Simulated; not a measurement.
AlPd in space group P2_13 (No. 198; Al on 4a, Pd on 4a) at seven volumes, DFT-PBEsol with PAW potentials, atoms relaxed at each in a fixed cubic cell. One row is withheld.

| V (Å³/atom) | P (GPa) |
|---|---|
| 12.976 | 19.60 |
| 13.404 | 11.92 |
| 13.832 | 5.46 |
| 14.260 | 0.01 |
| 14.687 | -4.57 |
| 15.115 | ? |
| 15.543 | -11.60 |

Task: Fit the shown pressures and predict the withheld one.

Result: Third-order Birch–Murnaghan: P = (3/2)B₀(x^(7/2) − x^(5/2))[1 + (3/4)(B′ − 4)(x − 1)] with x = (V₀/V)^(2/3). Least squares on the six rows gives V₀ = 14.261 Å³/atom, B₀ = 165.6 GPa, B′ = 4.78. At V = 15.115, x = 0.9620 and P = -8.38 GPa. The run itself gave -8.40 GPa.

The first step of the workflow began from a Materials Project structure, measured or hypothetical; the Crystallography Open Database copy checked does not list it. The cell has the FeSi (B20) structure type, in which Al and Pd are ordered on two separate 4a sites. Whether it is the stable phase at ambient conditions was not checked. Symmetry was held in the PBEsol relaxation; whether a distortion lowers the energy is not shown. No spin polarisation was allowed.

Potentials: the earlier of the program's two PAW sets. The files were generated under PBE; for other functionals the program regenerates the frozen cores, and for LDA and PBEsol the local potential too.
